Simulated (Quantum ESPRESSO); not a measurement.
## Electric field gradients in InF3

```
CELL_PARAMETERS angstrom
      2.60214     1.50235     4.90751
     -2.60214     1.50235     4.90751
      0.00000    -3.00469     4.90751
ATOMIC_POSITIONS crystal
  In 0.50000 0.50000 0.50000
  In 0.00000 0.00000 0.00000
  F  0.39571 0.75000 0.10429
  F  0.60429 0.25000 0.89571
  F  0.10429 0.39571 0.75000
  F  0.89571 0.60429 0.25000
  F  0.75000 0.10429 0.39571
  F  0.25000 0.89571 0.60429
```
The cell comes from the Materials Project (a computed structure). It is InF3 in R-3c; whether this form has been observed was not checked. Stability against distortions was not tested. Forces on the atoms reach 0.11 eV/Å at this level.

Computed: field gradients by a PBE PAW density (pw.x of a modified build of Quantum ESPRESSO, JTH datasets) with the all-electron reconstruction of Petrilli and co-workers, 22.5 Ha, k-mesh 5×5×5 through Γ.

```tsv
site	site symmetry	Vzz (10²¹ V/m²)	η_Q	∣C_Q∣ (MHz)
In (atoms 1, 2)	-3	-1.77	0.00	32.9 (¹¹⁵In)
F (atoms 3, 4, 5, 6, 7, 8)	2	12.53	0.32	–
```

Quadrupole moments taken as inputs (sizes, barn, from the tables of PySCF and pymatgen): ¹¹⁵In 0.77.

Principal values are ordered |Vxx| ≤ |Vyy| ≤ |Vzz|, η = (Vxx − Vyy)/Vzz, and C_Q = eQVzz/h is given by its size. Cores are frozen. Against all-electron runs on small test molecules, this scheme's |Vzz| missed by −17 % on In, −6 to +4 % (−29 % in KF) on F. Spin–orbit coupling is left out, a limit on In.
